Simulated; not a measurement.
## Computed properties of HfO₂

HfO2:
```
CELL_PARAMETERS angstrom
      4.78957     0.00000     0.00000
      0.00000     4.78957     0.00000
      0.00000     0.00000     3.18606
ATOMIC_POSITIONS crystal
  Hf 0.00000 0.00000 0.00000
  Hf 0.50000 0.50000 0.50000
  O  0.19511 0.80489 0.50000
  O  0.80489 0.19511 0.50000
  O  0.69511 0.69511 0.00000
  O  0.30489 0.30489 0.00000
```

Space group P4_2/mnm (No. 136), rutile; conventional cell a = 4.7896 Å, b = 4.7896 Å, c = 3.1861 Å, α = 90.00°, β = 90.00°, γ = 90.00°.

Method: the unnamed program at the LDA level (PAW). The cell and atoms are relaxed at this level. Other levels are named where they apply.

**Cell and energy**

| Quantity | Result |
|---|---|
| Volume per atom | 12.18 Å³ |
| Density | 9.56 g/cm³ |
| Formation energy from the elements (no fitted shifts) | -346 kJ/mol of atoms |

**Electronic structure**

| Quantity | Result |
|---|---|
| Band gap | 3.88 eV (direct) |
| Valence-band maximum | at Γ |
| Conduction-band minimum | at Γ |
| Electron effective mass | 0.58, 0.77, 0.77 mₑ (principal values) |
| Hole effective mass | 2.0, 2.0, 2.3 mₑ (principal values) |

**Mechanics**

| Quantity | Result |
|---|---|
| Bulk modulus (Birch–Murnaghan fit) | 2310 kbar |
| Pressure derivative B′ | 4.4 |
| Elastic constants (relaxed ions, GPa) | C11 = 290, C12 = 212, C13 = 163, C33 = 499, C44 = 106, C66 = 226 |
| Mechanical stability | stable (all eigenvalues of C positive) |
| Hill bulk and shear moduli | 236 and 106 GPa |
| Young's modulus | 277 GPa |
| Poisson's ratio | 0.30 |
| Debye temperature from the elastic constants | 482 K |

**Dielectric response**

| Item | Value |
|---|---|
| Electronic dielectric constant ε∞ (DFPT) | 4.63 (xx = yy), 5.23 (zz) |
| Static dielectric constant ε0 (ions relaxed, cell fixed) | 26.5 (xx = yy), 29.7 (zz) |
| Born charges (a third of the trace) | Hf +5.68, O -2.84 e |

**Phonons**

| Item | Value |
|---|---|
| Highest zone-centre frequency (without LO–TO term) | 806 cm⁻¹ |
| Zone-centre stability | no imaginary mode at Γ |

The first step of the workflow began from a Materials Project structure, measured or hypothetical; the Crystallography Open Database copy checked does not list it. It is not the phase usual at ambient conditions (space group No. 14, 29). The LDA relaxation kept the symmetry of its start. The run is not spin-polarised. The references are the lowest solids computed at this level, not always the standard phases (solids in place of the gases). Scalar-relativistic: spin–orbit coupling is off unless named, which matters more the heavier the elements.

Potentials: the earlier of the program's two PAW sets. The files were generated under PBE; for other functionals the program regenerates the frozen cores, and for LDA and PBEsol the local potential too.
